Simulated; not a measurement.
Sr₂H₃NO₆:
Space group P-62m (No. 189); a = b = 6.4468 Å, c = 3.4684 Å, α = β = 90.00°, γ = 120.00°

```
atom  site  symmetry       x       y       z
----  ----  --------  ------  ------  ------
Sr      2d      -6..  0.3333  0.6667  0.5000
H       3f       m2m  0.0000  0.3018  0.0000
N       1b      -62m  0.0000  0.0000  0.5000
O       3g       m2m  0.1933  0.1933  0.5000
O       3f       m2m  0.0000  0.4532  0.0000
```

Relaxed at zero pressure with LDA in a plane-wave PAW code.

Question: The volume is raised by 6 % and shape and atoms relax at that volume. What pressure results, and how do the axes share the change?

Answer: -3.6 GPa; a 1.9 %, b 1.9 %, c 2.0 %; the energy rises by 7 meV/atom.

Question: The gap sampled on the k-mesh is 2.69 eV before. And after?

Answer: 2.83 eV.

Question: Give the new structure.

Answer: 
Space group P-62m (No. 189); a = b = 6.571 Å, c = 3.539 Å, α = β = 90.00°, γ = 120.00°

```csv
atom,site,symmetry,x,y,z
Sr,2d,-6..,0.3333,0.6667,0.5000
H,3f,m2m,0.0000,0.3073,0.0000
N,1b,-62m,0.0000,0.0000,0.5000
O,3g,m2m,0.1899,0.1899,0.5000
O,3f,m2m,0.0000,0.4561,0.0000
```

The phase is kept; no other phase was compared at this pressure.

The first step of the workflow began from a Materials Project structure, measured or hypothetical; the Crystallography Open Database files this formula in space group No. 189, but the cells were not matched. Its standing as an ambient phase is unchecked. The LDA relaxation kept the symmetry of its start. At this level the phase is dynamically unstable (imaginary phonons). Spin–orbit coupling is left out wherever it is not named.

Potentials: the later of the program's two PAW sets.
